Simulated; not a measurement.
BN (wurtzite, P6_3mc), the unnamed program at the PBEsol level (PAW), all energies at zero smearing, with the estimated change up to a 700 eV cutoff added, with one set of potentials and settings (totals compare only within such a set). Cell of 4 atoms (2 B, 2 N): -1067.620 eV.

```tsv
element	reference phase	E (eV/atom)
B	R-3m, 12 atoms in the cell	-152.6698
N	P2_13, 8 atoms in the cell	-378.4882
```

Formation energy per atom, worked out: (-1067.620 − 2×(-152.6698) − 2×(-378.4882))/4 = -1.326 eV/atom (-128 kJ per mol of atoms), at 0 K, without zero-point energy or fitted corrections.

The cell was relaxed with PBEsol under the symmetry of its start. The references are the lowest solids computed at this level, not always the standard phases (solids in place of the gases).

Potentials: the later of the program's two PAW sets.
